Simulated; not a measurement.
The relaxed structure here is a generated cell of SnO: the first start was made by placing the elements on the sites of a structure type, and the end was not matched to a known phase here, so it may be hypothetical. Known forms of SnO include space group No. 129.

A relaxed structure of SnO. Space group Pmma (No. 51). Computed with r2SCAN (plane waves to 500 eV, PAW, scalar-relativistic).

```cif
data_O4Sn4
_chemical_formula_sum 'Sn4 O4'
_space_group_name_H-M_alt 'Pmma'
_space_group_IT_number 51
_space_group_name_Hall '-P 2a 2a'
_cell_length_a 6.01505
_cell_length_b 5.89250
_cell_length_c 3.51948
_cell_angle_alpha 90.000
_cell_angle_beta 90.000
_cell_angle_gamma 90.000
loop_
_atom_site_label
_atom_site_type_symbol
_atom_site_symmetry_multiplicity
_atom_site_Wyckoff_symbol
_atom_site_fract_x
_atom_site_fract_y
_atom_site_fract_z
_atom_site_occupancy
Sn1 Sn 2 e 0.25000 0.00000 0.70923 1
Sn2 Sn 2 b 0.00000 0.50000 0.00000 1
O1 O 4 h 0.50000 0.24803 0.50000 1
```

| Property | Value |
|---|---|
| Volume per atom | 15.59 Å³ |
| Density | 7.17 g/cm³ |
| Band gap | zero (metallic) |
| Density of states at the Fermi level | about 0.069 states/eV/atom (0.05 eV Fermi–Dirac broadening, 8×8×13 k-mesh) |
| Shortest distances | O–Sn 2.22 Å; O–O 2.92 Å; Sn–Sn 3.01 Å |
| k-mesh | 8×8×13 |

Band energies at high-symmetry points (eV from the Fermi level; labels of this space group; no spin-orbit coupling), from −5 eV up to 4.6 eV:

```tsv
point	energies
Γ	-4.74 -4.61 -3.80 -3.52 -3.29 -3.25 -3.21 -2.58 -2.18 -1.44 0.00 0.06 0.30
X	-4.56 -4.56 -4.53 -4.53 -3.47 -3.47 -3.26 -3.26 -3.23 -3.23 -0.40 -0.40 2.12 2.12 3.78 3.78
S	-4.15 -4.15 -3.53 -3.53 -1.60 -1.60 -1.35 -1.35 3.69 3.69 3.76 3.76
Y	-4.57 -4.07 -3.99 -3.77 -2.89 -2.88 -2.81 -2.69 -0.92 -0.05 0.33 2.20 4.12
Z	-4.75 -3.57 -3.33 -3.20 -3.19 -2.82 -2.61 -0.50 0.19 0.74 1.00 2.66 3.75 4.32
U	-3.89 -3.89 -3.02 -3.02 -2.55 -2.55 -0.89 -0.89 2.17 2.17 4.30 4.30
R	-4.26 -4.26 -4.20 -4.20 -1.14 -1.14 -1.02 -1.02 3.09 3.09 3.53 3.53
T	-4.74 -4.73 -3.02 -2.70 -2.29 -1.57 -1.16 -0.98 1.54 2.43 3.19 3.43 4.32
```

No spin polarisation in the result.

The run could not lose the symmetry of its start: the end is stationary, and may be a saddle point rather than a minimum.

It was reached from a disturbed copy of a P4₂/mmc (No. 131) cell, against which it lies -0.05 eV/atom.
